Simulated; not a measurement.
CaI₂ (CdI2 type), relaxed with PBE (plane waves, PAW): a = b = 4.5438 Å, c = 7.8687 Å, α = β = 90.00°, γ = 120.00°.

- gap (eV): 3.90
- ΔH_f (eV/atom): -1.65

Task: The same phase is relaxed and computed with PBE+D3(BJ) in the same code. What are the cell and these values now?

Result: a = b = 4.433 Å, c = 6.923 Å, α = β = 90.00°, γ = 120.00°.

- gap (eV) = 3.42
- ΔH_f (eV/atom) = -1.65

Relaxed far from the usual cell of the phase: CaI2, CdI2 type with PBE. Standing as an ambient phase not checked: CaI2, CdI2 type. Weakly bound layers, chains or molecules computed without a dispersion correction, so cells and soft constants are ill determined: CaI2, CdI2 type with PBE. All cells were relaxed under the symmetry of their starts (and spin orders); stability against distortions was not tested throughout. Scalar-relativistic: spin–orbit coupling is off unless named, which matters more the heavier the elements.

Potentials: the later of the program's two PAW sets.

The program is a plane-wave DFT code.

Formation energies count from the lowest solids of the elements computed at the same level, not from gases.
